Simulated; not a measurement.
Mg3CdO4 in space group Pm-3m (No. 221; Mg on 3c, Cd on 1a, O on 3d, O on 1b) at seven volumes, PBEsol (plane waves, PAW), scaled uniformly. One row is withheld.

```json
[
 {"V (Å³/atom)": "9.633", "P (GPa)": "17.64", "gap on the k-mesh (eV)": "1.38"},
 {"V (Å³/atom)": "9.950", "P (GPa)": "10.78", "gap on the k-mesh (eV)": "1.28"},
 {"V (Å³/atom)": "10.268", "P (GPa)": "4.95", "gap on the k-mesh (eV)": "1.18"},
 {"V (Å³/atom)": "10.585", "P (GPa)": "-0.01", "gap on the k-mesh (eV)": "1.09"},
 {"V (Å³/atom)": "10.903", "P (GPa)": "-4.23", "gap on the k-mesh (eV)": "1.00"},
 {"V (Å³/atom)": "11.220", "P (GPa)": "?", "gap on the k-mesh (eV)": "?"},
 {"V (Å³/atom)": "11.538", "P (GPa)": "-10.91", "gap on the k-mesh (eV)": "0.84"}
]
```

Fit the shown pressures and predict the withheld one.

P = (3/2)B₀(x^(7/2) − x^(5/2))[1 + (3/4)(B′ − 4)(x − 1)] with x = (V₀/V)^(2/3). Least squares on the six rows gives V₀ = 10.585 Å³/atom, B₀ = 152 GPa, B′ = 4.35. At V = 11.220, x = 0.9619 and P = -7.80 GPa. The run itself gave -7.84 GPa.

Do the same for the gap.

A parabola in y = ln(V/V₀) gives E_g = 1.09 + (-3.0)y + (1)y² eV; at y = 0.0583 that is 0.92 eV. The run gave 0.92 eV.

The workflow started from a Materials Project entry (that database holds measured and hypothetical structures alike); the Crystallography Open Database copy checked does not list it. With Mg and Cd taken as one species the cell has the higher symmetry Fm-3m, so it may be an ordered model of a mixed-site phase. Whether it is the stable phase at ambient conditions was not checked. Symmetry was held in the PBEsol relaxation; of distortions, only those at the zone centre were tested. Spin–orbit coupling is left out wherever it is not named.

Potentials: the later of the program's two PAW sets.
